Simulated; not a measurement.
A starting guess for Nd:

```yaml
crystal:
  lattice:
    - [3.66167, 0.00000, 0.00000]
    - [-1.83083, 3.17110, 0.00000]
    - [0.00000, 0.00000, 11.78143]
  atoms:
    - { symbol: Nd, position: [0.00000, 0.00000, 0.00000], spin: 3.0 }
    - { symbol: Nd, position: [0.00000, 0.00000, 0.50000], spin: 3.0 }
    - { symbol: Nd, position: [0.33333, 0.66667, 0.25000], spin: 3.0 }
    - { symbol: Nd, position: [0.66667, 0.33333, 0.75000], spin: 3.0 }
```

Q: What pressure does PBE+D3(BJ) in a plane-wave PAW code find here?

A: -1.6 GPa.

Q: Cell and atoms are relaxed under the start's symmetry. What changes?

A: The volume shrinks by 9.9 % and the energy changes by -17 meV/atom; space group P6_3/mmc. Structure at the end of this first relaxation, on a coarse k-mesh:
```yaml
crystal:
  lattice:
    - [3.54616, 0.00000, 0.00000]
    - [-1.77308, 3.07107, 0.00000]
    - [0.00000, 0.00000, 11.32379]
  atoms:
    - { symbol: Nd, position: [0.00000, 0.00000, 0.00000] }
    - { symbol: Nd, position: [0.00000, 0.00000, 0.50000] }
    - { symbol: Nd, position: [0.33333, 0.66667, 0.25000] }
    - { symbol: Nd, position: [0.66667, 0.33333, 0.75000] }
```

The PBE+D3(BJ) relaxation kept the symmetry of its start. The runs shown start from the moments given; the last run of the workflow is ferromagnetic, the only order run, not a proven ground state. Caveat: open 4f shells can settle in a state that is not the lowest. No Hubbard U is applied. The pairwise dispersion correction was not fitted to metals. Spin–orbit coupling is left out wherever it is not named.

Potentials: the later of the program's two PAW sets.
